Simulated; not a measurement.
C:
```yaml
crystal:
  lattice:
    - [3.63903, 0.00000, 0.00000]
    - [0.00000, 3.63903, 0.00000]
    - [0.00000, 0.00000, 29.00000]
  atoms:
    - { symbol: C, position: [0.00000, 0.00000, 0.50000] }
    - { symbol: C, position: [0.50000, 0.50000, 0.50000] }
    - { symbol: C, position: [0.12997, 0.62997, 0.52079] }
    - { symbol: C, position: [0.87003, 0.37003, 0.52079] }
    - { symbol: C, position: [0.62997, 0.87003, 0.47921] }
    - { symbol: C, position: [0.37003, 0.12997, 0.47921] }
```
Free-standing layer in the xy plane with vacuum along z and no interaction between images.

In-plane strain on the PBE-relaxed layer, atoms relaxed; DFT-PBE with PAW potentials. Strained cells keep their symmetry and size, so buckling under compression is not allowed; words on stability below refer to the unstrained layer.

```tsv
strain x / y (%)	ΔE (meV/atom)	tension xx (N/m)	tension yy (N/m)	thickness (Å)
-4 / -4	56.6	-10.84	-10.84	1.32
-2 / -2	14.0	-5.21	-5.21	1.26
-1 / 0	1.9	-2.72	0.20	1.22
0 / 0	0.0	0.00	0.00	1.21
1 / 0	1.8	2.67	-0.22	1.19
2 / 2	13.5	4.75	4.75	1.15
4 / 4	52.8	9.03	9.03	1.10
```

Space group P-42_1m (buckled pentagonal (penta-graphene)-type). The layer was typed in or built on a layer type; whether it exists free-standing was not checked. The cell was relaxed with PBE under the symmetry of its start; whether a distortion lowers the energy is not shown.

Potentials: the later of the program's two PAW sets.
